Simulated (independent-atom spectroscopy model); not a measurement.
# Angle-resolved photoemission from 2.2 nm TiN on Al₂O₃

Calculated: angle-resolved photoelectron peak ratio of a uniform film on a substrate, with effective attenuation lengths from TPP-2M inelastic mean free paths (nominal band gaps) corrected for elastic scattering by the single-scattering albedo, Dirac-Hartree-Slater cross sections, magic-angle geometry in the dipole approximation. Angles are from the surface normal. Film TiN (5.01 g/cm³) on Al₂O₃ (3.95 g/cm³), photon energy 1486.7 eV, peaks Ti 2p3/2 (film) and O 1s (substrate).

Attenuation lengths: 1.67 nm for the film peak in the film, 1.56 nm for the substrate peak in the film and 2.06 nm in the substrate.

The ratio is R = R∞·[1 − exp(−d/(L_f cos θ))]/exp(−d/(L_s cos θ)), with L_f and L_s the first two lengths and R∞ = 0.9904 the ratio of the bulk signals, which holds the third.

```
emission angle (°)  film/substrate ratio
                 0                  2.96
                10                  3.05
                20                  3.33
                30                  3.93
                40                  5.10
                45                  6.12
                50                  7.70
                55                  10.4
```
